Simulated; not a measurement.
**Is this Mo2Br stable against decomposition?**

Computed with an electronic-structure code, DFT PBE, scalar-relativistic, plane waves, PAW. All cells share a 420 eV cutoff and Γ-centred k meshes spaced at most about 0.3 Å⁻¹ (about 0.25 or finer for metals, 2π included). No spin polarisation.

The zero of energy is the elements' standard structures at the same level; no fitted shifts are applied. The references include crystalline Br.

Temperature and zero-point effects are left out. No dispersion correction is applied, so the spacing and binding between layers, chains or molecules are poorly described (MoBr2 Cmce). The reference form of Br is held partly by dispersion forces, which this level lacks.

The competitors are the elements and 2 reference phases of this chemical system (from databases or known types: MoBr2, MoBr3), relaxed at the same level; other known phases may be missing.

The candidate was reached from: TaSe2 type (P6_3/mmc).

Space group P6_3/mmc (No. 194). a = 3.280 Å, b = 3.280 Å, c = 12.552 Å, α = 90.00°, β = 90.00°, γ = 120.00°
```tsv
atom	site	symmetry	x	y	z
Mo	4f	3m.	0.3333	0.6667	0.0631
Br	2b	-6m2	0.0000	0.0000	0.2500
```

**Question.** Is it stable, and against what?

**Answer.** Not stable. Its formation energy is 0.373 eV/atom. The lowest competing mixture at this composition is this:

```csv
phase,space group,source,share of atoms,ΔE_f (eV/atom)
Mo,-,element,0.5000,0.000
MoBr2,Cmce (No. 64),Materials Project,0.5000,-0.700
```

The mixture lies at -0.350 eV/atom, and the candidate lies 0.72 eV/atom above it. The candidate matches no cell in the subsets of the Crystallography Open Database and the Materials Project at hand. The margin is far too high for a likely synthesis.
